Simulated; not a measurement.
# Li₃SbP₂O₈: 17O NMR of the central transition

Cell: a Materials Project structure (computed, not necessarily an observed phase).

Space group C2/m (No. 12); a = 8.6216, b = 5.7153, c = 6.3264 Å, β = 91.61°.

```
site  Wyckoff  site symmetry       x       y       z
 Li1       4i              m  0.6622  0.0000  0.2951
 Li2       2c            2/m  0.0000  0.0000  0.5000
  Sb       2a            2/m  0.0000  0.0000  0.0000
   P       4i              m  0.6475  0.0000  0.7604
  O7       4i              m  0.2371  0.0000  0.4188
  O8       4i              m  0.2707  0.0000  0.0191
  O9       8j              1  0.5340  0.7810  0.7424
```

One atom of each set is listed; the run and its k-mesh use a cell of 14 atoms with edges of 5.17, 5.17, 6.33 Å.

Level of theory: DFT, r2SCAN, plane waves and PAW (field gradients read without the response of the frozen cores, which leaves them typically 4 to 6 % off), scalar-relativistic, 500 eV cutoff, Γ-centred 4×4×4 k-points, Fermi–Dirac smearing 0.02 eV.

17O has I = 5/2 and Q = -25.58 mb (Pyykkö 2018); at 23.5 T its Larmor frequency is ν₀ = 135.7 MHz. Only the quadrupole interaction is simulated: positions count from each site's isotropic chemical shift, and J coupling is left out, as are shift anisotropy and dipolar coupling, which fast spinning averages.

**Question.** What does the 17O spectrum (fast magic-angle spinning) show for each site?

**Answer.** 

```tsv
site	first shell	C_Q (MHz)	η	P_Q (MHz)	δ_QIS (ppm)	breadth (kHz)
O7	1 P at 1.53 Å, 2 Li at 1.99–2.12 Å; also 2 Li at 3.03 Å	-5.73	0.25	5.79	-10.9	3.37
O8	1 P at 1.55 Å, 1 Li at 2.09 Å, 1 Sb at 2.33 Å	-5.68	0.65	6.07	-12.0	3.76
O9	1 P at 1.59 Å, 2 Li at 2.11–2.23 Å, 1 Sb at 2.31 Å; also 2 Li at 3.09–3.31 Å	-6.13	0.28	6.21	-12.6	3.90
```

δ_QIS = −(ν_Q²/30ν₀²)[I(I+1) − 3/4](1 + η²/3) × 10⁶ ppm with ν_Q = 3|C_Q|/[2I(2I−1)]; it falls as 1/B₀² in ppm, and the breadth as 1/B₀ in kHz.

At O7, O8 and O9 V_zz points along its shortest bond, to P (within 11°) in each case.

At this cell the principal stresses reach 6 GPa in size with r2SCAN, which can matter for small gradients. The largest force is 0.9 eV/Å, so the atoms aren't at the calculated equilibrium and relaxing them would move these values. Without spin–orbit coupling (the program notes it for Sb) the gradients can shift by some per cent, and by up to a factor of two, as the program warns.

The run took 20 s of wall time (20 s of CPU time) and 0.9 GiB at its peak, on 1 thread of Intel Xeon Platinum 8488C (Sapphire Rapids) (x86_64; 16 cores open to the job, memory cap 3.0 GiB, no GPU), a shared host with a load of 0.2 a core.
